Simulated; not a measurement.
Free-standing sheets of As, non-polar puckered (black-phosphorus)-type layer and FSi, capped honeycomb (chair)-type layer are relaxed with the unnamed program at the PBE level (PAW). Aligned at the vacuum level, what band offsets and what type of junction result?

As: VBM -4.65, CBM -3.81 eV; FSi: VBM -6.44, CBM -5.76 eV. Valence offset 1.79 eV (As higher), conduction offset 1.94 eV (FSi lower): type III (broken gap).

Natural alignment of Kohn–Sham levels: no interface dipole, strain or quasiparticle shift.

All cells were relaxed under the symmetry of their starts (and spin orders); stability against distortions was not tested throughout. Spin–orbit coupling is left out wherever it is not named. Constructed layers (a layer type filled with these elements): As, non-polar puckered (black-phosphorus)-type layer; FSi, capped honeycomb (chair)-type layer.

Potentials: the later of the program's two PAW sets.
